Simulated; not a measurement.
# Zone-centre phonons of ZrGeO₃: input and output

Level of theory: DFT PBE, scalar-relativistic, plane waves, PAW.

It can be run as:
```bash
dft run input.yaml --threads 1 --pin off --backend cpu --events-out ev --progress --plain --runs-dir out  # memory cap (--max-ram) not shown
```

Input (bare energies are in eV):
```yaml
crystal:
  lattice:
    - [3.8476039175, 0.0, 0.0]
    - [0.0, 3.8476039175, 0.0]
    - [0.0, 0.0, 3.8476039175]
  atoms:
    - { symbol: Zr, position: [0.5, 0.5, 0.5] }
    - { symbol: Ge, position: [0.0, 0.0, 0.0] }
    - { symbol: O, position: [0.0, 0.0, 0.5] }
    - { symbol: O, position: [0.5, 0.0, 0.0] }
    - { symbol: O, position: [0.0, 0.5, 0.0] }
basis:
  ecutwfc: 420
kpoints:
  mp_grid: { grid: [10, 10, 10] }
hamiltonian:
  xc: pbe
scf:
  occupations: { method: fermi_dirac, width: 0.15 }
output:
  eigenvalues: true
phonons:
  method: dfpt
  eigenvectors: true
```

Results section of the output:
```
--- Phonons (Γ-DFPT): 4 representative perturbations + reference, on 216 of 1000 k-points (Σ response iterations 13) ---
  k mesh reduced under 8 symmetry operations, with k and −k counted as one. Each operation leaves every solved displacement unchanged or reverses it
  ASR residual: 2.271e-3 → 0.000e0 eV/Å²; symmetrization residual: 1.755e-6 eV/Å²
  ASR residual per site (eV/Å²): 2.27e-3 9.53e-5 3.40e-4 3.40e-4 3.40e-4
  Γ frequencies (cm⁻¹): -180.86 -180.86 -180.86 -97.67 -97.67 -97.67 0.00 0.00 0.00 216.43 216.43 216.43 585.65 585.65 585.65
  non-analytic LO–TO correction: not included (Born effective charges unavailable; polar crystals: no LO–TO splitting at Γ)
```

Its imaginary modes show that this cell, built by swapping an element in a database structure, isn't a minimum of the energy. In a metal, frequencies and elastic constants depend on the k mesh and the smearing, soft modes and shear constants most. A semilocal functional can close a gap that the real compound has.

Negative frequencies stand for imaginary ones: the cell is unstable against these modes.

Timing: the PBE phonon run behind this took 4.1 min (wall time) on one thread (processor not recorded). The program was a development build.
